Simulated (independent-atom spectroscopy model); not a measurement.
# Photoelectron survey of Rb₂CrAgF₆

Material: Rb₂CrAgF₆, density 4.368 g/cm³ (from a DFT-relaxed cell). Peak areas are calculated for a homogeneous solid (computed cross sections, dipole angular factors, TPP-2M paths, tabulated binding energies of the elements, no chemical shifts). The TPP-2M gap parameter is set to 0, which shortens the paths if the solid is an insulator. Listed are full shells bound by more than 14 eV, with kinetic energy above 150 eV and area above 1 % of the strongest (a doublet is listed only if both partners pass the cuts on binding and kinetic energy, and then whole if its stronger partner passes 1 %); Auger lines and the 2s levels of N, O and F are left out, and shallow levels are bands in real solids.

Conditions: photon energy 1486.7 eV, 45° between source and analyser.

Peaks as binding energy (eV) (assignment, relative intensity): 15.3 (Rb 4p3/2, 5.2), 16.3 (Rb 4p1/2, 2.7), 30.5 (Rb 4s, 3.0), 42.2 (Cr 3p, 7.5), 58.3 (Ag 4p3/2, 8.4), 63.7 (Ag 4p1/2, 4.3), 74.1 (Cr 3s, 3.5), 97.0 (Ag 4s, 3.7), 112.0 (Rb 3d5/2, 32.3), 113.0 (Rb 3d3/2, 22.1), 239.1 (Rb 3p3/2, 45.1), 248.7 (Rb 3p1/2, 23.3), 326.7 (Rb 3s, 17.9), 368.3 (Ag 3d5/2, 57.5), 374.0 (Ag 3d3/2, 39.4), 573.0 (Ag 3p3/2, 36.2), 574.1 (Cr 2p3/2, 34.4), 583.8 (Cr 2p1/2, 17.7), 603.8 (Ag 3p1/2, 17.6), 685.4 (F 1s, 100.0), 696.0 (Cr 2s, 14.9), 719.0 (Ag 3s, 11.0).
